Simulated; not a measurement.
MnF2 (rutile, P4_2/mnm) under volume change, DFT-PBE with PAW potentials, shape and atoms relaxed at each volume.

```tsv
V (Å³/atom)	E − E(relaxed) (meV/atom)	P (GPa)	gap on the k-mesh (eV)
12.273	33.9	9.78	2.07
12.677	14.2	5.95	2.14
13.082	3.3	2.72	2.21
13.486	0.0	-0.01	2.24
13.891	3.0	-2.27	2.23
14.295	11.1	-4.11	2.21
14.700	23.3	-5.52	2.17
```

Question: What does a third-order Birch–Murnaghan fit give for V₀, B₀ and B′?

Answer: V₀ = 13.49 Å³/atom, B₀ = 81.2 GPa, B′ = 5.3.

The cell was relaxed with PBE under the symmetry of its start, as lowered by the spin order. The final state is antiferromagnetic, chosen from 5 collinear starts compared on coarse meshes (ties went to the first, and starts can fall back to one state), not a proven ground state. No Hubbard U is applied.

Potentials: the later of the program's two PAW sets.
